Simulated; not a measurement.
**Profile along the Pd–Pd line in hypothetical Pd (simple cubic)**

hypothetical Pd (simple cubic), conventional cell a = 2.5655 Å, b = 2.5655 Å, c = 2.5655 Å, α = 90.00°, β = 90.00°, γ = 90.00°. The calculation uses the primitive cell of 1 atom, to which meshes and values per cell refer.

Fields along a shortest Pd–Pd line of a {100} plane (2.57 Å), from Pd to Pd, interpolated on the slice's grid (step about 0.1 Å). All values below come from PBEsol (plane waves to 420 eV, PAW, scalar-relativistic). k mesh 18×18×18. Near the nuclei the fields are pseudised (PAW); where an atom keeps semicore shells as valence, they peak there. Pd is run without spin polarisation. Pd was placed on the given prototype; in this space group it isn't among the measured cells at hand, so it is a hypothetical phase, unless it forms under other conditions; the measured ambient cells at hand have space group No. 225. Pd was relaxed with its symmetry unable to fall.

```
distance from Pd (Å)  valence electron density (e/Å³)  electron localisation function
--------------------  -------------------------------  ------------------------------
0.00                                            13.91                               x
0.13                                            13.66                               x
0.26                                            12.66                               x
0.39                                            10.58                               x
0.51                                             7.61                            0.49
0.64                                             4.54                            0.48
0.77                                             2.26                            0.42
0.90                                             1.09                            0.32
1.03                                             0.64                            0.24
1.16                                             0.45                            0.21
1.28                                             0.40                            0.22
1.41                                             0.45                            0.21
1.54                                             0.64                            0.24
1.67                                             1.09                            0.32
1.80                                             2.26                            0.42
1.93                                             4.54                            0.48
2.06                                             7.61                            0.49
2.18                                            10.58                               x
2.31                                            12.66                               x
2.44                                            13.66                               x
2.57                                            13.91                               x
```

x: too close to a nucleus for the ELF to mean much.

Density on the Pd–Pd line (2.57 Å) at its midpoint: 0.40 e/Å³. ELF at that point: 0.22.
